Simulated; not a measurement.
Starting cell, TiPbO₃ (cubic perovskite):

```
TiPbO3
1.0
    3.91924     0.00000     0.00000
    0.00000     3.91924     0.00000
    0.00000     0.00000     3.91924
Pb Ti O
1 1 3
Direct
  0.00000   0.00000   0.00000
  0.50000   0.50000   0.50000
  0.00000   0.50000   0.50000
  0.50000   0.50000   0.00000
  0.50000   0.00000   0.50000
```

In this cell atom 5 (O, nearest neighbour Ti at 1.960 Å; its periodic images, 3.9 Å or more away, move with it) is moved by u·(1.000, 0.000, 0.000) + v·(0.000, 0.000, 1.000); the rest is frozen.

Method: PBEsol (plane waves to 420 eV, PAW, scalar-relativistic). k mesh 7×7×7 (Γ-centred), Fermi-Dirac smearing 0.05 eV. Energies are smeared free energies. Spin-orbit coupling is left out, though Pb is heavy. This is a high-temperature form of TiPbO3. TiPbO3 is run without spin polarisation. TiPbO3 was relaxed with its symmetry unable to fall.

Changes of ΔE (meV/cell) from the point u = 0.000 Å, v = 0.000 Å when one coordinate moves alone (two changes are said to add if the coupling is within 5 % of the smaller one, nearly so within 20 %):

```tsv
point	change
u = 0.000 Å, v = -0.490 Å	455.5
u = 0.000 Å, v = -0.327 Å	187.0
u = 0.000 Å, v = -0.163 Å	43.7
u = -0.490 Å, v = 0.000 Å	455.5
u = -0.327 Å, v = 0.000 Å	187.0
u = -0.163 Å, v = 0.000 Å	43.7
u = 0.163 Å, v = 0.000 Å	43.7
u = 0.327 Å, v = 0.000 Å	187.0
u = 0.490 Å, v = 0.000 Å	455.5
u = 0.000 Å, v = 0.163 Å	43.7
u = 0.000 Å, v = 0.327 Å	187.0
u = 0.000 Å, v = 0.490 Å	455.5
```

Task: Do the two effects add at u = -0.327 Å, v = -0.163 Å? Give the computed change.

Result: The sum of the single changes is 187.0 + (43.7) = 230.7; the calculation gives 238.7, so the coupling contributes 8.0 (under 20 % of the smaller single change, nearly additive).

Task: Do the two effects add at u = -0.490 Å, v = -0.163 Å? Give the computed change.

Result: The sum of the single changes is 455.5 + (43.7) = 499.2; the calculation gives 520.6, so the coupling contributes 21.4 (over 20 % of the smaller single change, not additive).

(A displaced cell: forces are minus the slopes of the energy, force constants its curvatures, and phonons follow from these.)
